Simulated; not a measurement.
HfO₂:
Space group P4₂/nmc, origin choice 1 (No. 137); a = 3.5675 Å, b = 3.5675 Å, c = 5.1668 Å, α = 90.00°, β = 90.00°, γ = 90.00°

```
atom  site  symmetry       x       y       z
----  ----  --------  ------  ------  ------
Hf      2a      -4m2  0.0000  0.0000  0.0000
O       4d      2mm.  0.0000  0.5000  0.2001
```

Relaxed at zero pressure with DFT-PBEsol with PAW potentials.

Problem. The volume is lowered by 6 % and shape and atoms relax at that volume. What pressure results, and how do the axes share the change?

Solution. 14.4 GPa; a -1.6 %, b -1.6 %, c -2.8 %; the energy rises by 28 meV/atom.

Problem. The gap sampled on the k-mesh is 4.57 eV before. And after?

Solution. 4.42 eV.

Problem. Give the new structure.

Solution. 
Space group P4₂/nmc, origin choice 1 (No. 137); a = 3.509 Å, b = 3.509 Å, c = 5.021 Å, α = 90.00°, β = 90.00°, γ = 90.00°

```tsv
atom	site	symmetry	x	y	z
Hf	2a	-4m2	0.0000	0.0000	0.0000
O	4d	2mm.	0.0000	0.5000	0.2137
```

The phase is kept; no other phase was compared at this pressure.

Space group P4_2/nmc. This is a known high-temperature phase of the composition, computed here at zero pressure and temperature. The cell was relaxed with PBEsol under the symmetry of its start; whether a distortion lowers the energy is not shown. No spin polarisation was allowed. Spin–orbit coupling is left out wherever it is not named.

Potentials: the earlier of the program's two PAW sets. The files were generated under PBE; for other functionals the program regenerates the frozen cores, and for LDA and PBEsol the local potential too.
